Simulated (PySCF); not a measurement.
A molecule has these computed properties:

```
Quantity                                                                                            Value
---------------------------------------------------------------------------------------------  ----------
orbital gap (PBE/def2-TZVPD, PySCF; gas phase, geometry PBE0-D3(BJ)/def2-SVP)                     3.20 eV
mean static polarisability (PBE/def2-TZVPD, PySCF; gas phase, geometry PBE0-D3(BJ)/def2-SVP)   76.5 bohr³
highest occupied level (PBE/def2-TZVPD, PySCF; gas phase, geometry PBE0-D3(BJ)/def2-SVP)        -13.70 eV
mean static polarisability (PBE0/def2-TZVPD, PySCF; gas phase, geometry PBE0-D3(BJ)/def2-SVP)  73.5 bohr³
orbital gap (PBE0/def2-TZVPD, PySCF; gas phase, geometry PBE0-D3(BJ)/def2-SVP)                    5.49 eV
highest occupied level (PBE0/def2-TZVPD, PySCF; gas phase, geometry PBE0-D3(BJ)/def2-SVP)       -15.15 eV
```

Q: Identify it.
A. C2H2Cl2+ (radical cation of SMILES Cl/C=C/Cl, multiplicity 2)
B. Cl3Sn+ (SMILES [Cl][Sn+]([Cl])[Cl])
C. HClSi (SMILES [SiH]Cl)
D. HISn (SMILES [SnH][I])

A: B, Cl3Sn+ (SMILES [Cl][Sn+]([Cl])[Cl]). The others differ: HISn (SMILES [SnH][I]) has highest occupied level -6.80 eV (PBE0/def2-TZVPD, PySCF; gas phase, geometry B3LYP-D3(BJ)/def2-TZVP) and orbital gap 3.59 eV (PBE0/def2-TZVPD, PySCF; gas phase, geometry B3LYP-D3(BJ)/def2-TZVP); C2H2Cl2+ (radical cation of SMILES Cl/C=C/Cl, multiplicity 2) has mean static polarisability 55.1 bohr³ (PBE/def2-TZVPD, PySCF; gas phase, geometry r2SCAN-D4/def2-SVP) and mean static polarisability 54.6 bohr³ (PBE0/def2-TZVPD, PySCF); HClSi (SMILES [SiH]Cl) has highest occupied level -5.98 eV (PBE/def2-TZVPD, PySCF; gas phase, geometry PBE-D3(BJ)/def2-TZVP) and mean static polarisability 48.5 bohr³ (PBE/def2-TZVPD, PySCF; gas phase, geometry PBE-D3(BJ)/def2-TZVP).
